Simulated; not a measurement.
A starting guess for Os:

```yaml
crystal:
  lattice:
    - [2.74000, 0.00000, 0.00000]
    - [-1.37000, 2.37291, 0.00000]
    - [0.00000, 0.00000, 4.32646]
  atoms:
    - { symbol: Os, position: [0.33333, 0.66667, 0.75000] }
    - { symbol: Os, position: [0.66667, 0.33333, 0.25000] }
```

Q: What pressure does r²SCAN+D4 in a plane-wave PAW code find here?

A: -3.3 GPa.

Q: Cell and atoms are relaxed under the start's symmetry. What changes?

A: The volume shrinks by 0.8 % and the energy changes by -1 meV/atom; space group P6_3/mmc. Structure at the end of this first relaxation, on a 14×14×8 k-mesh:
```yaml
crystal:
  lattice:
    - [2.73499, 0.00000, 0.00000]
    - [-1.36749, 2.36857, 0.00000]
    - [0.00000, 0.00000, 4.30935]
  atoms:
    - { symbol: Os, position: [0.33333, 0.66667, 0.75000] }
    - { symbol: Os, position: [0.66667, 0.33333, 0.25000] }
```

The cell was relaxed with r²SCAN+D4 under the symmetry of its start. The run is not spin-polarised. The pairwise dispersion correction was not fitted to metals. Spin–orbit coupling is left out wherever it is not named.

Potentials: the earlier of the program's two PAW sets. The files were generated under PBE; for other functionals the program regenerates the frozen cores, and for LDA and PBEsol the local potential too.
